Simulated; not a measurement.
CsH (rock salt, Fm-3m) under volume change, plane-wave PAW PBE, scaled uniformly.

| V (Å³/atom) | E − E(relaxed) (meV/atom) | P (GPa) | gap on the k-mesh (eV) |
|---|---|---|---|
| 30.295 | 8.9 | 1.03 | 2.25 |
| 31.294 | 3.8 | 0.64 | 2.29 |
| 32.293 | 0.9 | 0.30 | 2.33 |
| 33.292 | 0.0 | 0.00 | 2.36 |
| 34.290 | 0.8 | -0.25 | 2.39 |
| 35.289 | 3.0 | -0.47 | 2.41 |
| 36.288 | 6.6 | -0.66 | 2.43 |

Problem. What does a third-order Birch–Murnaghan fit give for V₀, B₀ and B′?

Solution. V₀ = 33.31 Å³/atom, B₀ = 9.1 GPa, B′ = 3.8.

Problem. How does the gap respond to pressure near equilibrium?

Solution. dE_g/d ln V ≈ 1.0 eV, so dE_g/dP = −(dE_g/d ln V)/B₀ ≈ -110 meV/GPa (for the gap sampled on this mesh).

The workflow started from an entry of the Crystallography Open Database (COD). Whether it is the stable phase at ambient conditions was not checked. The PBE relaxation kept the symmetry of its start; whether a distortion lowers the energy is not shown. Scalar-relativistic: spin–orbit coupling is off unless named, which matters more the heavier the elements.

Potentials: the later of the program's two PAW sets.
